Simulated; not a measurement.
A starting guess for BeS:

```xyz
2
Lattice="0.0000 2.2793 2.2793 2.2793 0.0000 2.2793 2.2793 2.2793 0.0000" Properties=species:S:1:pos:R:3 pbc="T T T"
S      0.0000     0.0000     0.0000
Be     2.2793     2.2793     2.2793
```

Question: What pressure does r²SCAN (plane waves, PAW) find here?

Answer: 6.0 GPa.

Question: Cell and atoms are relaxed under the start's symmetry. What changes?

Answer: The volume grows by 5.0 % and the energy changes by -11 meV/atom; space group Fm-3m. Structure at the end of this first relaxation, on a 9×9×9 k-mesh:
```xyz
2
Lattice="0.0000 2.3169 2.3169 2.3169 0.0000 2.3169 2.3169 2.3169 0.0000" Properties=species:S:1:pos:R:3 pbc="T T T"
S      0.0000     0.0000     0.0000
Be     2.3169     2.3169     2.3169
```

The start of the workflow was typed in or built on a structure type; neither database checked (COD, Materials Project) lists it. COD files the formula under space group No. 216, so this cell is another polymorph or a model. Its standing as an ambient phase is unchecked. Symmetry was held in the r²SCAN relaxation; whether a distortion lowers the energy is not shown.

Potentials: the earlier of the program's two PAW sets. The files were generated under PBE; for other functionals the program regenerates the frozen cores, and for LDA and PBEsol the local potential too.
